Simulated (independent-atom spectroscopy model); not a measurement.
Calculated thin-foil intensities (RBEB ionisation, xraylib yields and rates) for an ideal detector. Only a fixed set of main lines is modelled (Kα, Kβ; from Sc Lℓ, Lη, Lα, Lβ1-4,6,15, Lγ1-3; from Gd Mα and Mβ, which are rough), and Siegbahn partners within 80 eV are merged at their weighted mean. Lines under 0.5 % are left out. Conditions: 200 keV beam, spectrum up to 20 keV.

**Question.** Every element of the compound shows at least one peak. Which elements are present, and in what ratio?

```
energy (keV)  relative intensity
       1.041                88.0
       2.270               100.0
       2.362                52.5
       8.953                 3.3
      10.172                 6.4
      10.268                56.5
      10.994                0.59
      11.812                0.80
      11.931                 2.8
      12.213                21.9
      12.269                12.0
      12.390                 3.1
      14.291                 4.4
      14.625                0.72
      14.738                0.87
```

In this model the signal per atom, relative to the largest, is 0.440 for the peak at 1.041, 1.00 for the peak at 2.270.

**Answer.** Na₂Tl. Assignments: 1.041 Na Kα1,2, 2.270 Tl Mα1,2, 2.362 Tl Mβ, 8.953 Tl Lℓ, 10.172 Tl Lα2, 10.268 Tl Lα1, 10.994 Tl Lη, 11.812 Tl Lβ6, 11.931 Tl Lβ4, 12.213 Tl Lβ1, 12.269 Tl Lβ2,15, 12.390 Tl Lβ3, 14.291 Tl Lγ1, 14.625 Tl Lγ2, 14.738 Tl Lγ3. Intensity over signal per atom gives Na 88.0/0.440 ≈ 200, Tl 100.0/1.00 ≈ 100, in the ratio 2 : 1.
